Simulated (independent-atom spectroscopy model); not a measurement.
## X-ray reflectivity of NbN / Ir / WO₃ / Pt / Si

Model calculation of the specular X-ray reflectivity by Parratt recursion with Névot-Croce roughness and Henke factors; no beam divergence or background; θ is the grazing angle of incidence, not 2θ. Photon energy 6930.3 eV; layers from the top.

```csv
layer,density (g/cm³),thickness (nm),roughness of its top (nm)
NbN,8.22,7.8,0.89
Ir,21.14,42.3,0.76
WO₃,6.36,2.02,0.1
Pt,21.18,25.1,0.67
Si,2.33,substrate,0.46
```

```tsv
θ (°)	log₁₀ R
0.06	-0.01
0.07	-0.01
0.08	-0.01
0.09	-0.01
0.1	-0.01
0.11	-0.02
0.12	-0.02
0.13	-0.02
0.14	-0.02
0.15	-0.02
0.16	-0.02
0.17	-0.02
0.18	-0.03
0.19	-0.03
0.2	-0.03
0.21	-0.03
0.22	-0.03
0.23	-0.03
0.24	-0.04
0.25	-0.04
0.26	-0.04
0.27	-0.04
0.28	-0.05
0.29	-0.05
0.3	-0.05
0.31	-0.05
0.32	-0.06
0.33	-0.06
0.34	-0.06
0.35	-0.07
0.36	-0.07
0.37	-0.07
0.38	-0.08
0.39	-0.08
0.4	-0.09
0.41	-0.09
0.42	-0.10
0.43	-0.11
0.44	-0.11
0.45	-0.12
0.46	-0.13
0.47	-0.14
0.48	-0.15
0.49	-0.17
0.5	-0.19
0.51	-0.20
0.52	-0.23
0.53	-0.25
0.54	-0.28
0.55	-0.31
```

The reflectivity stays below one half from 0.55° on. Away from its ends the grid shows no minima deeper than 0.02 in log₁₀ R, and log₁₀ R is -0.3 at 0.55°.
